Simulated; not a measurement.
GaIr: stiffness from a series of strains

```xyz
2
Lattice="3.0040 0.0000 0.0000 0.0000 3.0040 0.0000 0.0000 0.0000 3.0040" Properties=species:S:1:pos:R:3 pbc="T T T"
Ga    0.0000    0.0000    0.0000
Ir    1.5020    1.5020    1.5020
```

Atom numbers follow the list: Ga1, Ir2.

The cell is COD entry 1523837, as deposited and not checked against the literature; nothing was relaxed.

No spin–orbit coupling, which matters for the heavy atoms here.

All numbers below come from DFT, PBEsol, all-electron LAPW, scalar-relativistic.

Sampling and basis: a Γ-centred 12×12×12 k mesh, Fermi–Dirac smearing of 0.05 eV, basis error target 0.25 meV/atom, no spin polarisation.

The strain is applied along the Cartesian axes of the cell as listed (the other components stay zero). Fractional coordinates are held (clamped ions).

σ is the change of stress from the unstrained cell, whose pressure is 4.04 GPa (positive in compression); in σ tension is positive, so slopes are stress–strain coefficients at that pressure. In a metal the k mesh adds noise.

Only quantities that a quadratic follows smoothly over the whole series are listed; rougher ones are left out.

```
εxx = εyy  σzz (GPa)  σxx (GPa)
  -0.0200     -11.29     -11.89
  -0.0100      -5.02      -5.80
   0.0000       0.00       0.00
   0.0200       7.62      10.31
```

Question: Fit the series and read off the stiffness at zero strain.

Answer: Least-squares fits y = p0 + p1 x + p2 x² to the rows give σzz (GPa): p1 = 472, p2 = -4700; σxx (GPa): p1 = 555, p2 = -1900. So 2 C12 = 472 GPa and C11 + C12 = 555 GPa.

Question: One run, at εxx = εyy = 0.0100, is withheld. Predict its row.

Answer: The fits give 4.31, 5.34; the run gave 4.07, 5.42.

Timing: 5 timed runs behind this (inputs of 2 atoms) needed 48 to 92 s of wall time each (median 87 s), on one thread of Arm Neoverse V2 or Intel Xeon Platinum 8488C (Sapphire Rapids). Launch command: `dft run input.yaml --threads 1 --pin off --max-ram 3072MiB --backend cpu --events-out ev --progress --plain --runs-dir out`. The hosts were shared, and the program was a development build.
